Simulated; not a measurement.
An input:

Input:
```yaml
crystal:
  lattice:
    - [2.8787087228, 0.0, 0.0]
    - [-1.4393543614, 2.493034884, 0.0]
    - [0.0, 0.0, 13.0209678126]
  atoms:
    - { symbol: Al, position: [0.3333333333, 0.6666666667, 0.25] }
    - { symbol: Al, position: [0.6666666667, 0.3333333333, 0.75] }
    - { symbol: V, position: [0.3333333333, 0.6666666667, 0.5851054758] }
    - { symbol: V, position: [0.6666666667, 0.3333333333, 0.4148945242] }
    - { symbol: V, position: [0.6666666667, 0.3333333333, 0.0851054758] }
    - { symbol: V, position: [0.3333333333, 0.6666666667, 0.9148945242] }
    - { symbol: C, position: [0.0, 0.0, 0.0] }
    - { symbol: C, position: [0.0, 0.0, 0.5] }
kpoints:
  mp_grid: { grid: [16, 16, 4] }
  band_path:
    path:
      - [[0.0, 0.0, 0.0], [0.5, 0.0, 0.0], [0.3333333333, 0.3333333333, 0.0], [0.0, 0.0, 0.0], [0.0, 0.0, 0.5], [0.5, 0.0, 0.5], [0.3333333333, 0.3333333333, 0.5], [0.0, 0.0, 0.5]]  # Γ-M-K-Γ-A-L-H-A
      - [[0.5, 0.0, 0.5], [0.5, 0.0, 0.0]]  # L-M
      - [[0.3333333333, 0.3333333333, 0.5], [0.3333333333, 0.3333333333, 0.0]]  # H-K
    npoints: 12
basis: { xc_grid: 2 }
hamiltonian:
  xc: pbesol
  pseudopotentials: { kind: paw }
scf:
  n_extra_bands: 16
  convergence: { dr2_threshold: 0.0000000001 }
  occupations: { method: gaussian, width: 0.05 }
checkpoint: { write: metal.run }
output:
  forces: true
  stress: true
  eigenvalues: true
  cutoff_correction: 700 eV
  dos:
    e_range: [-15.0, 12.0]
    de: 0.05
    nscf_kmesh: { grid: [25, 25, 5] }
    projected: { site_lists: { cell: [Al, C, V] } }
```

How many symmetry operations and irreducible k-points will the run report?

24 operations, 90 of 1024 k-points.

With a cutoff of 420 eV, how many plane waves at Γ?

1831.

It took about 60 core-seconds (a rough figure) on shared server cores.

Space group P6_3/mmc. The cell was relaxed with PBEsol under the symmetry of its start; of distortions, only those at the zone centre were tested. The run is not spin-polarised.

Potentials: the later of the program's two PAW sets.

The program is a plane-wave DFT code.
